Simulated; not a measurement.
Formation energies at 0 K from DFT-PBE with PAW potentials, against the elements in the same set-up, with no fitted corrections:

| phase | ΔH_f (eV/atom) |
|---|---|
| GePd3, Fm-3m (Ge on 4a, Pd on 4b, Pd on 8c) | -0.302 |
| GePd, NiAs type | -0.357 |
| GePd2, P-62m (Ge on 2c, Ge on 1b, Pd on 3g, Pd on 3f) | -0.532 |

### Question
Is Ge2Pd, fluorite or antifluorite type stable against these phases and the elements? Estimate its formation energy too.

### Answer
Its ΔH_f is -0.212 eV/atom. The lowest competing mixture is 0.50 GePd2 + 0.50 Ge (fractions of atoms) at -0.266 eV/atom, so it lies 54 meV/atom above it and would decompose. The full set behind this holds at least three quarters of the ordered compounds of these elements in the selection from the Crystallography Open Database that was checked; others could change the result.

Constructed cells (a structure type filled with these elements, in neither database checked): Ge2Pd, fluorite or antifluorite type; GePd3, Fm-3m (Ge on 4a, Pd on 4b, Pd on 8c); GePd, NiAs type. Standing as an ambient phase not checked: GePd2, P-62m (Ge on 2c, Ge on 1b, Pd on 3g, Pd on 3f). All cells were relaxed under the symmetry of their starts (and spin orders); stability against distortions was not tested throughout. Rows with no word on spin ran without spin polarisation. Spin–orbit coupling is left out wherever it is not named.

Potentials: the later of the program's two PAW sets.

Formation energies count from the lowest solids of the elements computed at the same level, not from gases.
